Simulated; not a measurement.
La$_{2}$O$_{3}$ (La2O3 or Ni2Al3 type), relaxed and computed with several functionals (plane waves, PAW). Much of their spread follows the volume that each gives.

```csv
functional,V (Å³/atom),B₀ by P(V) fit (GPa)
LDA,15.54,?
PBE,16.64,108
HSE06,16.33,117
r²SCAN,16.43,116
```

Task: Fit a straight line to ln B₀ against ln V and predict the withheld value.

Result: Least squares on the 3 shown rows: ln B₀ = -4.46 × ln V + (17.226), with a scatter of 1 %. For LDA this gives 147. The run itself gave 124, outside the scatter. The three rows span only 16.33 to 16.64 Å³/atom, so their slope is poorly fixed, and LDA's volume lies far below them: a small scatter within the fit doesn't vouch for such an extrapolation.

All cells were relaxed under the symmetry of their starts (and spin orders); stability against distortions was not tested throughout. Scalar-relativistic: spin–orbit coupling is off unless named, which matters more the heavier the elements.

Potentials: the earlier of the program's two PAW sets. The files were generated under PBE; for other functionals the program regenerates the frozen cores, and for LDA and PBEsol the local potential too.

The program is a plane-wave DFT code.
